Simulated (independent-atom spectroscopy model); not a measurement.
Calculated: angle-resolved photoelectron peak ratio of a uniform film on a substrate, with effective attenuation lengths from TPP-2M inelastic mean free paths (nominal band gaps) corrected for elastic scattering by the single-scattering albedo, Dirac-Hartree-Slater cross sections, magic-angle geometry in the dipole approximation. Angles are from the surface normal. Film MoSe₂ (6.19 g/cm³) on GaAs (5.32 g/cm³), photon energy 1253.6 eV, peaks Mo 3d5/2 (film) and As 3p3/2 (substrate).

Attenuation lengths: 1.63 nm for the film peak in the film, 1.75 nm for the substrate peak in the film and 1.98 nm in the substrate.

Problem. The model is R = R∞·[1 − exp(−d/(L_f cos θ))]/exp(−d/(L_s cos θ)), with L_f and L_s the lengths of the film and substrate peaks in the film, and R∞ = 1.289 the ratio of the two bulk signals. How thick is the film?

| emission angle (°) | film/substrate ratio |
| --- | --- |
| 0 | 3.35 |
| 10 | 3.45 |
| 20 | 3.74 |
| 30 | 4.34 |
| 40 | 5.51 |
| 45 | 6.50 |
| 50 | 8.00 |
| 55 | 10.4 |

Solution. d = 2.2 nm. At normal emission 1 − exp(−d/L_f) = 0.740 and exp(−d/L_s) = 0.284, which gives R ≈ 3.35.
